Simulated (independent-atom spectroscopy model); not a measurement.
Simulated ion backscattering from a thin film (Rutherford cross sections with L'Ecuyer screening, mean atomic weights, no energy loss or resonances); ideal resolution, and atoms about as light as the ion give no peak. Conditions: 2.3 MeV ⁴He ions, scattering angle 120°.

Question: Which composition gives this spectrum?

| energy (keV) | relative intensity |
| --- | --- |
| 1578 | 1.2 |
| 2093 | 26.3 |
| 2172 | 100.0 |

In this model the signal per atom, relative to the largest, is 0.0370 for the peak at 1578, 0.395 for the peak at 2093, 1.00 for the peak at 2172.

A. Bi₂Te₃S₂
B. Bi₄Te₃S₃
C. Bi₃Te₂S
D. Bi₂Te₂S

Answer: C. Assignments: 1578 S, 2093 Te, 2172 Bi. Intensity over signal per atom gives S 1.2/0.0370 ≈ 33, Te 26.3/0.395 ≈ 67, Bi 100.0/1.00 ≈ 100, in the ratio 1 : 2 : 3.
